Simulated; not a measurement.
Values for one crystal, relaxed and computed with PBE in a plane-wave PAW code; other levels are named.

| Quantity | Value |
|---|---|
| Volume per atom | 9.22 Å³ |
| Band gap | 0.94 eV (indirect) |
| Formation energy from the elements (no fitted shifts) | -0.61 eV/atom |
| Smallest direct gap on the standard path | 1.12 eV |

Task: Pick the material that matches.
A. MgTe, wurtzite
B. Si3N4, P6_3/m (Si on 6h, N on 2d, N on 6h)
C. NiO, nearly rock salt
D. SnS, Pnma (Sn on 4c, S on 4c)

Result: C, NiO, nearly rock salt

Space group R-3m (nearly rock salt). The cell lies within 0.08 Å of space group Fm-3m (rock salt), so the lower symmetry may be a remainder of the relaxation or due to the spin order. The cell was relaxed with PBE under the symmetry of its start, as lowered by the spin order. The final state is antiferromagnetic, chosen from 3 collinear starts compared on coarse meshes (ties went to the first, and starts can fall back to one state), not a proven ground state. Textbook magnetic order: antiferromagnetic. No Hubbard U is applied. The references are the lowest solids computed at this level, not always the standard phases (solids in place of the gases).

Potentials: the earlier of the program's two PAW sets.
